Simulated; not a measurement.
W₂NTe₂:
```yaml
crystal:
  lattice:
    - [3.25206, 0.00000, 0.00000]
    - [-1.62603, 2.81636, 0.00000]
    - [0.00000, 0.00000, 39.00000]
  atoms:
    - { symbol: Te, position: [0.00000, 0.00000, 0.41723] }
    - { symbol: W, position: [0.66667, 0.33333, 0.46995] }
    - { symbol: N, position: [0.00000, 0.00000, 0.50000] }
    - { symbol: W, position: [0.33333, 0.66667, 0.53005] }
    - { symbol: Te, position: [0.00000, 0.00000, 0.58277] }
```
Free-standing layer in the xy plane with vacuum along z and no interaction between images.

Relaxed with PBE.

Task: All from plane-wave PAW PBE, unless another level is named. Give the dynamical stability at Γ.

Result: no clearly imaginary mode.

Task: And the highest zone-centre frequency?

Result: 425 cm⁻¹.

Space group P-3m1 (M2XT2 MXene (hcp sites)-type). The layer was typed in or built on a layer type; whether it exists free-standing was not checked. The PBE relaxation kept the symmetry of its start. The workflow began spin-polarised and lost its moments. As this level gives no gap, phonon frequencies hold no LO–TO term and depend on the k-mesh and smearing (Fermi–Dirac, 0.1 eV here). Scalar-relativistic: spin–orbit coupling is off unless named, which matters more the heavier the elements.

Potentials: the later of the program's two PAW sets.
